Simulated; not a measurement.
Input:

Input:
```yaml
crystal:
  lattice:
    - [5.6732827319, 0.0, 0.0]
    - [0.0, 11.1807252557, 0.0]
    - [0.0, 0.0, 4.2276614462]
  atoms:
    - { symbol: In, position: [0.3212631697, 0.8573384576, 0.5] }
    - { symbol: In, position: [0.6787368303, 0.1426615424, 0.5] }
    - { symbol: In, position: [0.8212631697, 0.6426615424, 0.5] }
    - { symbol: In, position: [0.1787368303, 0.3573384576, 0.5] }
    - { symbol: In, position: [0.5, 0.5, 0.0] }
    - { symbol: In, position: [0.0, 0.0, 0.0] }
    - { symbol: Pd, position: [0.6999644805, 0.3903510705, 0.5] }
    - { symbol: Pd, position: [0.3000355195, 0.6096489295, 0.5] }
    - { symbol: Pd, position: [0.1999644805, 0.1096489295, 0.5] }
    - { symbol: Pd, position: [0.8000355195, 0.8903510705, 0.5] }
    - { symbol: Pd, position: [0.0664776258, 0.7563740104, 0.0] }
    - { symbol: Pd, position: [0.9335223742, 0.2436259896, 0.0] }
    - { symbol: Pd, position: [0.5664776258, 0.7436259896, 0.0] }
    - { symbol: Pd, position: [0.4335223742, 0.2563740104, 0.0] }
    - { symbol: Pd, position: [0.5, 0.0, 0.0] }
    - { symbol: Pd, position: [0.0, 0.5, 0.0] }
kpoints:
  mp_grid: { grid: [7, 4, 10] }
hamiltonian:
  xc: r2scan
  pseudopotentials: { paw: { folder: ./paw }, kind: paw }
scf:
  occupations: { method: gaussian, width: 0.1 }
relax:
  f_tol: 0.01
  max_steps: 60
  cell: { stress_tol: 0.015 }
output: { eigenvalues: true }
```

Output (shortened):

```
Pseudopotential: In, paw, valence charge 13
Pseudopotential: Pd, paw, valence charge 18
Functional definition: r2SCAN
Crystal: 16 atoms, lattice volume = 268.167 Å³
Basis set: ecut = 500 eV, 6827 PW (Γ), exchange–correlation on 180×360×128 points (64 copies of the dense FFT grid, shifted against one another)
Bands: 155, of which v1, the nominal top of the filled ones, is band 129 counted from 1 (128 counted from 0)
Symmetry: 8 space group operations
Space group: Pbam (ITA 55), of the structure as read, at distance tolerance 6.4e-5 Å
k-points: 72 of 280
SCF 1 converged in 11 iterations: F = -103538.259787 eV  dr2 = 8.64e-8
relax step   1: F+E_penalty+E_count = -103538.25978689 eV  Δ(F+E_penalty+E_count) = +0.000e0 eV  max|allowed force component| = 9.803e-3 eV/Å  Δτ_max = 0.0000 Å  P = -0.028 GPa  Ω = 268.167 Å³  (11 SCF iters, dr2 threshold 1.00e-7 eV, accepted)
Crystal: 16 atoms, lattice volume = 268.036 Å³
Basis set: ecut = 500 eV, 6819 PW (Γ), exchange–correlation on 180×360×128 points (64 copies of the dense FFT grid, shifted against one another)
SCF 2 converged in 8 iterations: F = -103538.260428 eV  dr2 = 9.30e-9
relax step   2: F+E_penalty+E_count = -103538.26042834 eV  Δ(F+E_penalty+E_count) = -6.415e-4 eV  max|allowed force component| = 6.910e-3 eV/Å  Δτ_max = 0.0060 Å  P = +0.037 GPa  Ω = 268.036 Å³  energy of the carried Pulay correction = +1.055e-4 eV  (8 SCF …
Crystal: 16 atoms, lattice volume = 268.237 Å³
Basis set: ecut = 500 eV, 6823 PW (Γ), exchange–correlation on 180×360×128 points (64 copies of the dense FFT grid, shifted against one another)
SCF 3 converged in 8 iterations: F = -103538.260333 eV  dr2 = 9.57e-9
relax step   3: F+E_penalty+E_count = -103538.26033290 eV  Δ(F+E_penalty+E_count) = +9.545e-5 eV  max|allowed force component| = 1.454e-3 eV/Å  Δτ_max = 0.0057 Å  P = -0.070 GPa  Ω = 268.237 Å³  energy of the carried Pulay correction = -8.209e-5 eV  (8 SCF …
Crystal: 16 atoms, lattice volume = 268.059 Å³
Basis set: ecut = 500 eV, 6815 PW (Γ), exchange–correlation on 180×360×128 points (64 copies of the dense FFT grid, shifted against one another)
SCF 4 converged in 7 iterations: F = -103538.260522 eV  dr2 = 2.26e-9
relax step   4: F+E_penalty+E_count = -103538.26052209 eV  Δ(F+E_penalty+E_count) = -1.892e-4 eV  max|allowed force component| = 1.862e-3 eV/Å  Δτ_max = 0.0009 Å  P = +0.022 GPa  Ω = 268.059 Å³  energy of the carried Pulay correction = +7.779e-5 eV  (7 SCF …
Crystal: 16 atoms, lattice volume = 268.104 Å³
SCF 5 converged in 7 iterations: F = -103538.260489 eV  dr2 = 7.85e-10
relax step   5: F+E_penalty+E_count = -103538.26048897 eV  Δ(F+E_penalty+E_count) = +3.312e-5 eV  max|allowed force component| = 2.041e-4 eV/Å  Δτ_max = 0.0003 Å  P = +0.000 GPa  Ω = 268.104 Å³  energy of the carried Pulay correction = +3.860e-5 eV  (7 SCF …
Crystal: 16 atoms, lattice volume = 268.104 Å³
SCF 6 converged in 6 iterations: F = -103538.260457 eV  dr2 = 1.30e-11
relax step   6: F+E_penalty+E_count = -103538.26045698 eV  Δ(F+E_penalty+E_count) = +3.199e-5 eV  max|allowed force component| = 2.047e-4 eV/Å  Δτ_max = 0.0000 Å  P = +0.000 GPa  Ω = 268.104 Å³  stress off target by 2.52e-3 GPa  SCF on the basis re-selected …
SCF converged after 6 iterations
Stability not checked: this state was not tested for a lower state beside it, because too few of the mixer's solves of this state at the end of the SCF gave a …
Free energy (F): -103538.260457 eV
Harris-Foulkes:  -103538.260457 eV  (|F-HF|=2.91e-11)
Internal energy: -103538.228606 eV  (E = F + TS)
E sigma→0 (E₀):  -103538.244532 eV
Entropy (-TS):   -0.031851 eV (-1.991 meV/atom)
Fermi energy:    17.315402 eV
--- Per-component energies (eV) ---
  E_band       = -1691.983532
  E_kinetic    = 5837.351016
  E_local      = -25378.567109  (includes V_loc(G=0)·N_el)
  E_nonlocal   = 5681.768652
  E_hartree    = 10344.930330
  E_xc         = -2096.956986
  E_vxc        = -2476.263755  (∫ρ·V_xc dr)
  E_paw        = -63753.343024  (= ΣΔE_a)
  E_vpaw       = -6229.764111  (= ΣTr[D̂ρ^β])
  E_aug_tail   = 0.001007  (compensation charges beyond the density's cutoff)
  E_vtau       = 183.629985  (kinetic-family band-sum trace: ∫τ·v_τ [+ j·A + Jᵃ·Aᵃ] dr)
  E_ewald      = -34174.684958
  E_core_change = 1.272465  (= ΣΔE_core)
  E_smearing   = -0.031851  (= −TS)
  E_closure    =  0.000000  (closes the sum)
  Σ components = -103538.260457   (vs F -103538.260457, Δ=0.00e0)
--- Forces (eV/Å), atoms counted from 1 ---
  atom   1  In    -0.00002604     0.00005512     0.00000000
  atom   2  In     0.00002604    -0.00005512     0.00000000
  atom   3  In    -0.00002604    -0.00005512     0.00000000
  atom   4  In     0.00002604     0.00005512     0.00000000
  atom   5  In     0.00000000     0.00000000     0.00000000
  atom   6  In     0.00000000     0.00000000     0.00000000
  atom   7  Pd     0.00002204    -0.00020472     0.00000000
  atom   8  Pd    -0.00002204     0.00020472     0.00000000
  atom   9  Pd     0.00002204     0.00020472     0.00000000
  atom  10  Pd    -0.00002204    -0.00020472     0.00000000
  atom  11  Pd     0.00001251     0.00004537     0.00000000
  atom  12  Pd    -0.00001251    -0.00004537     0.00000000
  atom  13  Pd     0.00001251    -0.00004537     0.00000000
  atom  14  Pd    -0.00001251     0.00004537     0.00000000
  atom  15  Pd     0.00000000     0.00000000     0.00000000
  atom  16  Pd     0.00000000     0.00000000     0.00000000
  max |Σ_I F_I| component: 8.67e-19 eV/Å
--- Stress (GPa, compression-positive) ---
       -0.000816       0.000000       0.000000
        0.000000      -0.000811       0.000000
        0.000000       0.000000       0.002516
  P = ⅓ Tr σ = 0.0003 GPa (0.003 kbar)
--- Band table (eV; the first three rows and the last of 72) ---
  k-point 0: bands = ["-69.6187", "-69.6185", "-69.6179", "-69.6177", "-69.4512", "-69.4512", "-69.4003", "-69.4000", "-69.3872", "-69.3870", "-34.5931", "-34.5926", "-34.5789", "-34.5785", "-34.5476", "-34.5469", "-34.5422", "-34.5415", "-34.5356", …
  k-point 1: bands = ["-69.6187", "-69.6185", "-69.6178", "-69.6177", "-69.4512", "-69.4512", "-69.4003", "-69.4001", "-69.3872", "-69.3870", "-34.5931", "-34.5929", "-34.5789", "-34.5788", "-34.5478", "-34.5467", "-34.5441", "-34.5427", "-34.5340", …
  k-point 2: bands = ["-69.6186", "-69.6184", "-69.6178", "-69.6177", "-69.4513", "-69.4512", "-69.4003", "-69.4001", "-69.3872", "-69.3870", "-34.5933", "-34.5931", "-34.5795", "-34.5790", "-34.5479", "-34.5477", "-34.5460", "-34.5457", "-34.5298", …
  k-point 71: bands = ["-69.6183", "-69.6183", "-69.6177", "-69.6177", "-69.4513", "-69.4513", "-69.3952", "-69.3952", "-69.3922", "-69.3922", "-34.5940", "-34.5940", "-34.5804", "-34.5804", "-34.5538", "-34.5538", "-34.5427", "-34.5427", "-34.5317", …
--- Relaxed structure (5 steps of the walk, 5 accepted, 1 SCFs on fresh bases) ---
  F+E_penalty+E_count = -103538.26045698 eV   max|allowed force component| = 2.047e-4 eV/Å   (the final SCF, on the basis selected at the relaxed cell)
  cell:  # Å, volume = 268.1037 Å³
    - [5.665928338630041, 0.0, 0.0]
    - [0.0, 11.161094979552466, 0.0]
    - [0.0, 0.0, 4.239600882651855]
  atoms:
    - { symbol: In, position: [0.3222417829798658, 0.8572940835914955, 0.5] }
    - { symbol: In, position: [0.6777582170201342, 0.14270591640850497, 0.5] }
    - { symbol: In, position: [0.8222417829798657, 0.6427059164085052, 0.5] }
    - { symbol: In, position: [0.17775821702013422, 0.3572940835914951, 0.5] }
    - { symbol: In, position: [0.5, 0.5000000000000001, 1.7105694144590052e-49] }
    - { symbol: In, position: [0.0, 0.0, 0.0] }
    - { symbol: Pd, position: [0.6984879950621808, 0.3905214109660019, 0.5] }
    - { symbol: Pd, position: [0.30151200493781916, 0.6094785890339984, 0.5] }
    - { symbol: Pd, position: [0.19848799506218087, 0.10947858903399818, 0.5] }
    - { symbol: Pd, position: [0.8015120049378192, 0.890521410966002, 0.5] }
    - { symbol: Pd, position: [0.06841086100331062, 0.7561068185415705, 4.276423536147513e-50] }
    - { symbol: Pd, position: [0.9315891389966894, 0.24389318145842973, 0.0] }
    - { symbol: Pd, position: [0.5684108610033106, 0.74389318145843, 0.0] }
    - { symbol: Pd, position: [0.4315891389966895, 0.25610681854157036, 0.0] }
    - { symbol: Pd, position: [0.5, 0.0, 8.552847072295026e-50] }
    - { symbol: Pd, position: [0.0, 0.5000000000000001, 1.0691058840368783e-50] }
```

Cost: around 50 core-minutes (rough) on shared cores.

The first step of the workflow began from a Materials Project structure, measured or hypothetical; the Crystallography Open Database files this formula in space group No. 55, but the cells were not matched. Whether it is the stable phase at ambient conditions was not checked. Symmetry was held in the r²SCAN relaxation; its stability against distortions is not shown here. No spin polarisation was allowed. Spin–orbit coupling is left out wherever it is not named.

Potentials: the earlier of the program's two PAW sets. The files were generated under PBE; for other functionals the program regenerates the frozen cores, and for LDA and PBEsol the local potential too.

The program is a plane-wave DFT code.
